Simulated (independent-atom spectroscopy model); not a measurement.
## X-ray reflectivity of TaN / ZnSe / Si

Simulated: specular X-ray reflectivity by Parratt recursion with Névot-Croce roughness and Henke factors; no beam divergence or background; θ is the grazing angle of incidence, not 2θ. Photon energy 6930.3 eV; layers from the top.

```tsv
layer	density (g/cm³)	thickness (nm)	roughness of its top (nm)
TaN	13.81	19.3	0.33
ZnSe	5.06	18.4	0.64
Si	2.33	substrate	0.43
```

```
θ (°)  log₁₀ R
 0.08    -0.01
 0.11    -0.02
 0.14    -0.02
 0.17    -0.03
  0.2    -0.03
 0.23    -0.04
 0.26    -0.04
 0.29    -0.05
 0.32    -0.06
 0.35    -0.07
 0.38    -0.08
 0.41    -0.09
 0.44    -0.11
 0.47    -0.13
  0.5    -0.17
 0.53    -0.24
 0.56    -0.39
 0.59    -0.72
 0.62    -1.08
 0.65    -0.93
 0.68    -0.95
 0.71    -1.21
 0.74    -1.60
 0.77    -1.78
  0.8    -1.75
 0.83    -1.60
 0.86    -1.51
 0.89    -1.61
 0.92    -1.94
 0.95    -2.43
 0.98    -2.37
 1.01    -2.19
 1.04    -2.14
 1.07    -2.09
  1.1    -2.08
 1.13    -2.22
 1.16    -2.59
 1.19    -3.04
 1.22    -2.77
 1.25    -2.56
 1.28    -2.54
 1.31    -2.56
 1.34    -2.57
 1.37    -2.65
  1.4    -2.93
 1.43    -3.38
 1.46    -3.24
 1.49    -2.94
 1.52    -2.88
 1.55    -2.94
```

The reflectivity stays below one half from 0.56° on. Away from its ends the grid shows 5 minima deeper than 0.02 in log₁₀ R, and log₁₀ R is -2.9 at 1.55°.
